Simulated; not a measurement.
# MoPd and its competing phases

Computed with DFT PBE, scalar-relativistic, plane waves, PAW. All cells share a 420 eV cutoff and Γ-centred k meshes spaced at most about 0.3 Å⁻¹ (about 0.25 or finer for metals, 2π included). Spin is collinear in cells that carry moments; the others ran without spin or lost their moments.

Energies over the elements count from the elements' standard structures at the same level, with no fitted energy shifts.

All energies are static (0 K, no zero-point motion). Another magnetic order may lie lower.

The competitors are the elements and 3 reference phases of this chemical system (from databases or known types: Mo3Pd, MoPd, MoPd2), relaxed at the same level; other known phases may be missing.

The candidate was reached from: InN type (F-43m).

```cif
data_structure
_symmetry_space_group_name_H-M 'P 1'
_symmetry_Int_Tables_number 1
_cell_length_a 4.0142
_cell_length_b 4.0142
_cell_length_c 4.0142
_cell_angle_alpha 60.000
_cell_angle_beta 60.000
_cell_angle_gamma 60.000
_cell_volume 45.74
loop_
_atom_site_label
_atom_site_type_symbol
_atom_site_fract_x
_atom_site_fract_y
_atom_site_fract_z
_atom_site_occupancy
Pd1 Pd 0.25000 0.25000 0.25000 1
Mo1 Mo 0.00000 0.00000 0.00000 1
```

Question: Where does it stand against these competitors?

Answer: Not stable. Its formation energy is 1.546 eV/atom. The lowest competing mixture at this composition is this:

| phase | space group | source | share of atoms | ΔE_f (eV/atom) |
| --- | --- | --- | --- | --- |
| Mo | - | element | 0.2500 | 0.000 |
| MoPd2 | Immm (No. 71) | Materials Project | 0.7500 | -0.107 |

The mixture lies at -0.080 eV/atom, and the candidate lies 1.63 eV/atom above it. The candidate matches no cell in the subsets of the Crystallography Open Database and the Materials Project at hand. The margin is far too high for a likely synthesis. It has the zinc blende type. It carries parallel moments up to 0.6 μB.
